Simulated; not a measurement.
Input file for the program:

Input:
```yaml
crystal:
  lattice:
    - [1.7765812299, -5.0541373231, 0.0]
    - [1.7765812299, 5.0541373231, 0.0]
    - [0.0, 0.0, 4.5226099957]
  atoms:
    - { symbol: Te, position: [0.6438377581, 0.3561622419, 0.25] }
    - { symbol: Mo, position: [0.9251240835, 0.0748759165, 0.25] }
    - { symbol: Te, position: [0.3561622419, 0.6438377581, 0.75] }
    - { symbol: Mo, position: [0.0748759165, 0.9251240835, 0.75] }
kpoints:
  mp_grid: { grid: [12, 12, 9] }
basis: { xc_grid: 2 }
hamiltonian:
  xc: pbe
  pseudopotentials: { kind: paw }
scf:
  occupations: { method: gaussian, width: 0.05 }
relax:
  f_tol: 0.01
  max_steps: 60
  cell: { stress_tol: 0.008 }
output: { eigenvalues: true }
```

Output (shortened):

```
Pseudopotential: Te, paw, valence charge 16
Pseudopotential: Mo, paw, valence charge 14
Functional definition: PBE
Crystal: 4 atoms, lattice volume = 81.218 Å³
Basis set: ecut = 420 eV, 1591 PW (Γ), exchange–correlation on 72×72×64 points (8 copies of the dense FFT grid, shifted against one another)
Bands: 36, of which v1, the nominal top of the filled ones, is band 30 counted from 1 (29 counted from 0)
Symmetry: 8 space group operations
Space group: Cmcm (ITA 63), of the structure as read, at distance tolerance 4.3e-5 Å
k-points: 215 of 1296
SCF 1 converged in 7 iterations: F = -23870.520998 eV  dr2 = 8.08e-9
relax step   1: F+E_penalty+E_count = -23870.52099830 eV  Δ(F+E_penalty+E_count) = +0.000e0 eV  max|allowed force component| = 9.312e-2 eV/Å  Δτ_max = 0.0000 Å  P = +0.136 GPa  Ω = 81.218 Å³  (7 SCF iters, dr2 threshold 1.00e-7 eV, accepted)
Crystal: 4 atoms, lattice volume = 81.704 Å³
SCF 2 converged in 6 iterations: F = -23870.522177 eV  dr2 = 1.17e-8
relax step   2: F+E_penalty+E_count = -23870.52217726 eV  Δ(F+E_penalty+E_count) = -1.179e-3 eV  max|allowed force component| = 3.058e-2 eV/Å  Δτ_max = 0.0168 Å  P = -0.133 GPa  Ω = 81.704 Å³  energy of the carried Pulay correction = -1.117e-4 eV  (6 SCF …
Crystal: 4 atoms, lattice volume = 81.722 Å³
SCF 3 converged in 6 iterations: F = -23870.522765 eV  dr2 = 4.24e-10
relax step   3: F+E_penalty+E_count = -23870.52276455 eV  Δ(F+E_penalty+E_count) = -5.873e-4 eV  max|allowed force component| = 2.833e-2 eV/Å  Δτ_max = 0.0051 Å  P = -0.003 GPa  Ω = 81.722 Å³  energy of the carried Pulay correction = -1.159e-4 eV  (6 SCF …
Crystal: 4 atoms, lattice volume = 81.688 Å³
Basis set: ecut = 420 eV, 1599 PW (Γ), exchange–correlation on 72×72×64 points (8 copies of the dense FFT grid, shifted against one another)
SCF 4 converged in 6 iterations: F = -23870.522903 eV  dr2 = 2.05e-10
relax step   4: F+E_penalty+E_count = -23870.52290346 eV  Δ(F+E_penalty+E_count) = -1.389e-4 eV  max|allowed force component| = 3.794e-3 eV/Å  Δτ_max = 0.0030 Å  P = +0.085 GPa  Ω = 81.688 Å³  energy of the carried Pulay correction = -1.079e-4 eV  (6 SCF …
Crystal: 4 atoms, lattice volume = 81.866 Å³
SCF 5 converged in 6 iterations: F = -23870.522786 eV  dr2 = 1.50e-10
relax step   5: F+E_penalty+E_count = -23870.52278647 eV  Δ(F+E_penalty+E_count) = +1.170e-4 eV  max|allowed force component| = 2.254e-2 eV/Å  Δτ_max = 0.0006 Å  P = -0.200 GPa  Ω = 81.866 Å³  energy of the carried Pulay correction = -1.488e-4 eV  (6 SCF …
Crystal: 4 atoms, lattice volume = 81.757 Å³
SCF 6 converged in 8 iterations: F = -23870.522905 eV  dr2 = 7.08e-13
relax step   6: F+E_penalty+E_count = -23870.52290461 eV  Δ(F+E_penalty+E_count) = -1.150e-6 eV  max|allowed force component| = 3.692e-4 eV/Å  Δτ_max = 0.0004 Å  P = -0.001 GPa  Ω = 81.757 Å³  energy of the carried Pulay correction = -1.238e-4 eV  (8 SCF iters, accepted)
Crystal: 4 atoms, lattice volume = 81.758 Å³
SCF 7 converged in 6 iterations: F = -23870.522905 eV  dr2 = 1.98e-12
relax step   7: F+E_penalty+E_count = -23870.52290547 eV  Δ(F+E_penalty+E_count) = -8.529e-7 eV  max|allowed force component| = 1.405e-4 eV/Å  Δτ_max = 0.0002 Å  P =  0.000 GPa  Ω = 81.758 Å³  energy of the carried Pulay correction = -1.239e-4 eV  (6 SCF …
Crystal: 4 atoms, lattice volume = 81.758 Å³
SCF 8 converged in 9 iterations: F = -23870.523020 eV  dr2 = 3.64e-17
relax step   8: F+E_penalty+E_count = -23870.52301968 eV  Δ(F+E_penalty+E_count) = -1.142e-4 eV  max|allowed force component| = 1.521e-4 eV/Å  Δτ_max = 0.0000 Å  P = -0.001 GPa  Ω = 81.758 Å³  stress off target by 5.46e-3 GPa  SCF on the basis re-selected at …
SCF converged after 9 iterations
Stability not checked: this state was not tested for a lower state beside it, because too few of the mixer's solves of this state at the end of the SCF gave a …
Free energy (F): -23870.523020 eV
Harris-Foulkes:  -23870.523020 eV  (|F-HF|=3.64e-12)
Internal energy: -23870.517189 eV  (E = F + TS)
E sigma→0 (E₀):  -23870.520104 eV
Entropy (-TS):   -0.005831 eV (-1.458 meV/atom)
Fermi energy:    16.843570 eV
--- Per-component energies (eV) ---
  E_band       = -532.101647
  E_kinetic    = 1248.456523
  E_local      = -3642.577854  (includes V_loc(G=0)·N_el)
  E_nonlocal   = -329.977675
  E_hartree    = 1955.699097
  E_xc         = -616.070963
  E_vxc        = -667.323847  (∫ρ·V_xc dr)
  E_paw        = -15730.383002  (= ΣΔE_a)
  E_vpaw       = -1052.076665  (= ΣTr[D̂ρ^β])
  E_aug_tail   = -0.000323  (compensation charges beyond the density's cutoff)
  E_ewald      = -6755.662993
  E_smearing   = -0.005831  (= −TS)
  E_closure    = 0.000000  (closes the sum)
  Σ components = -23870.523020   (vs F -23870.523020, Δ=0.00e0)
--- Forces (eV/Å), atoms counted from 1 ---
  atom   1  Te     0.00000000     0.00015205     0.00000000
  atom   2  Mo     0.00000000     0.00006175     0.00000000
  atom   3  Te     0.00000000    -0.00015205     0.00000000
  atom   4  Mo     0.00000000    -0.00006175     0.00000000
  max |Σ_I F_I| component: 6.94e-18 eV/Å
--- Stress (GPa, compression-positive) ---
       -0.002958       0.000000       0.000000
        0.000000      -0.005462       0.000000
        0.000000       0.000000       0.005381
  P = ⅓ Tr σ = -0.0010 GPa (-0.010 kbar)
--- Band table (eV; the first three rows and the last of 215) ---
  k-point 0: bands = ["-44.3661", "-44.2374", "-21.0880", "-21.0867", "-21.0833", "-21.0769", "-21.0651", "-21.0646", "-21.0636", "-21.0569", "-21.0489", "-21.0413", "-18.7824", "-18.5792", "-18.4353", "-18.3493", "-18.3179", "-18.0880", "2.6054", "4.9445", …
  k-point 1: bands = ["-44.3622", "-44.2413", "-21.0879", "-21.0867", "-21.0842", "-21.0780", "-21.0644", "-21.0640", "-21.0628", "-21.0569", "-21.0494", "-21.0417", "-18.7814", "-18.5899", "-18.4312", "-18.3365", "-18.3209", "-18.0916", "2.6815", "4.8956", …
  k-point 2: bands = ["-44.3511", "-44.2525", "-21.0877", "-21.0867", "-21.0859", "-21.0807", "-21.0630", "-21.0628", "-21.0605", "-21.0565", "-21.0508", "-21.0429", "-18.7762", "-18.6190", "-18.4197", "-18.3298", "-18.3019", "-18.1037", "2.9018", "4.7401", …
  k-point 214: bands = ["-44.3130", "-44.2907", "-21.0862", "-21.0852", "-21.0842", "-21.0827", "-21.0638", "-21.0616", "-21.0608", "-21.0586", "-21.0518", "-21.0515", "-18.7453", "-18.7072", "-18.3855", "-18.3645", "-18.1939", "-18.1485", "4.1570", "4.2651", …
--- Relaxed structure (7 steps of the walk, 6 accepted, 1 SCFs on fresh bases) ---
  F+E_penalty+E_count = -23870.52301968 eV   max|allowed force component| = 1.521e-4 eV/Å   (the final SCF, on the basis selected at the relaxed cell)
  cell:  # Å, volume = 81.7576 Å³
    - [1.7931565679773533, -5.046975715226431, 0.0]
    - [1.7931565679773533, 5.046975715226431, 0.0]
    - [0.0, 0.0, 4.516986934262347]
  atoms:
    - { symbol: Te, position: [0.6438346237253354, 0.3561653762746648, 0.25] }
    - { symbol: Mo, position: [0.9266602563031392, 0.07333974369686086, 0.25] }
    - { symbol: Te, position: [0.3561653762746648, 0.6438346237253354, 0.75] }
    - { symbol: Mo, position: [0.07333974369686086, 0.9266602563031392, 0.75] }
```

Cost: around 6 core-minutes (rough) on shared cores.

The start of the workflow was typed in or built on a structure type; neither database checked (COD, Materials Project) lists it. Whether it is the stable phase at ambient conditions was not checked. Symmetry was held in the PBE relaxation; its stability against distortions is not shown here. No spin polarisation was allowed. Its formation energy is positive at this level, so the cell may be metastable or incomplete. Scalar-relativistic: spin–orbit coupling is off unless named, which matters more the heavier the elements.

Potentials: the later of the program's two PAW sets.

The program is a plane-wave DFT code.
